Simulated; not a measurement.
CsCl-type RaSe

Level of theory: DFT, r²SCAN, scalar-relativistic, no spin polarisation; plane waves to 600 eV with PAW datasets, 6×6×6 k-mesh, Gaussian smearing of 0.05 eV. The datasets are the program's generated set soft_2.

```yaml
crystal:
  lattice:
    - [4.08385, 0.00000, 0.00000]
    - [0.00000, 4.08385, 0.00000]
    - [0.00000, 0.00000, 4.08385]
  atoms:
    - { symbol: Ra, position: [0.00000, 0.00000, 0.00000] }
    - { symbol: Se, position: [0.50000, 0.50000, 0.50000] }
```

This is a trial structure: the heavier alkaline earths' oxides and chalcogenides take the rock-salt structure.

Cell and atoms are those of this level's equilibrium.

The cell has space group Pm-3m (read at 0.01 Å). In it the stress is 0.00, 0.00, 0.00, 0.00, 0.00, 0.00 GPa and the largest force component 0.000 eV/Å. Each change below starts from this cell, without further relaxation. Stress is in GPa, positive in compression, in the order xx, yy, zz, yz, xz, xy; energies are counted from the cell above.

One atom was moved along a Cartesian axis, and these forces appeared. Which atom, and about how far?
| atom | Fx (eV/Å) | Fy | Fz |
| --- | --- | --- | --- |
| Ra1 | 0.000 | 0.097 | 0.000 |
| Se2 | 0.000 | -0.097 | 0.000 |

Atom 2 (Se) is moved by 0.08 Å along y; the energy changes by 3.9 meV per cell. Moving the other atom the opposite way is the same thing.

What stress follows from an engineering strain of 3 % in xx, atoms carried along?

-2.82, -0.25, -0.25, 0.00, 0.00, 0.00 GPa; the energy changes by 18.3 meV per cell. The gap on the mesh goes from 2.12 eV to 2.02 eV.
The change of the stress over the strain gives a clamped-atom stiffness of about 94 GPa for this component, a secant value that lies under the elastic constant in tension and over it in compression, by several per cent for each per cent of strain.
In a harmonic crystal the energy would rise by V(½Cε² − σ₀ε), with σ₀ the stress of the unstrained cell, = 18.0 meV, which matches.

All atoms and the cell are disturbed at random:
```xyz
2
Lattice="4.1250 0.0051 0.0032 0.0051 4.0088 0.0131 0.0032 0.0131 4.0931" Properties=species:S:1:pos:R:3 pbc="T T T"
Ra   -0.1685   -0.0002   -0.0688
Se    2.2351    2.0137    2.1235
```
Give the energy change, the stress and the forces.

101.4 meV per cell; stress 0.43, 3.12, 1.25, -0.12, 0.90, -0.06 GPa. The gap on the mesh goes from 2.12 eV to 2.14 eV.
```tsv
atom	Fx (eV/Å)	Fy	Fz
Ra1	0.512	-0.018	0.251
Se2	-0.512	0.018	-0.251
```

Semilocal functionals underestimate band gaps, commonly by a third or more. No spin–orbit coupling, a notable omission for heavy elements.

Cost: 4 timed runs behind this (r2SCAN single point; inputs of 2 atoms) needed 6.6 to 26 s of wall time each, on 2 threads of Arm Neoverse V2. Launch command: `dft run input.yaml --threads 2 --pin off --max-ram 3072MiB --backend cpu --events-out ev --progress --plain --runs-dir out`. The hosts were shared with other jobs. The program was a development build.
